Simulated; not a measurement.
AlPd (CsCl type, Pm-3m), a = 3.076 Å, b = 3.076 Å, c = 3.076 Å, α = 90.00°, β = 90.00°, γ = 90.00°.

This is the PBE-relaxed structure.

**Question.** All from PBE (plane waves, PAW), unless another level is named. Estimate the density of states at the Fermi level.

**Answer.** 0.33 states/eV per atom (mean over ±0.08 eV).

**Question.** And the formation energy from the elements (no fitted shifts)?

**Answer.** -83 kJ/mol of atoms.

The start of the workflow was typed in or built on a structure type; the Crystallography Open Database copy checked does not list it. Its standing as an ambient phase is unchecked. The PBE relaxation kept the symmetry of its start; its stability against distortions is not shown here. The run is not spin-polarised. The references are the lowest solids computed at this level, not always the standard phases. Spin–orbit coupling is left out wherever it is not named.

Potentials: the later of the program's two PAW sets.
